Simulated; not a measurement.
Here is the system:

TbAl₂Si₂:
```xyz
5
Lattice="4.1845 0.0000 0.0000 -2.0922 3.6238 0.0000 0.0000 0.0000 6.6319" Properties=species:S:1:pos:R:3 pbc="T T T"
Tb     0.0000     0.0000     0.0000
Al     0.0000     2.4159     4.2560
Al     2.0922     1.2079     2.3759
Si     0.0000     2.4159     1.7336
Si     2.0922     1.2079     4.8983
```
Starting moments (μB, in the order of the atoms Tb Al Al Si Si): 6.0 0.0 0.0 0.0 0.0.

This is the r²SCAN-relaxed structure.

Task: All from DFT-r²SCAN with PAW potentials, unless another level is named. Give the electronic character.

Result: metallic (no gap).

Task: Predict the density of states at the Fermi level.

Result: 0.52 states/eV per atom (mean over ±0.08 eV).

Space group P-3m1. The workflow started from an entry of the Crystallography Open Database (COD). Its standing as an ambient phase is unchecked. The r²SCAN relaxation kept the symmetry of its start; whether a distortion lowers the energy is not shown. Magnetic state: ferromagnetic, the only order run, not a proven ground state. The cell computed holds one magnetic atom, so no antiferromagnetic order was within reach. The 4f shell is in the valence, and the state reached may lie above the lowest one. Other orbital occupations within this spin state were not tried. No Hubbard U is applied. Spin–orbit coupling is left out wherever it is not named.

Potentials: the later of the program's two PAW sets.
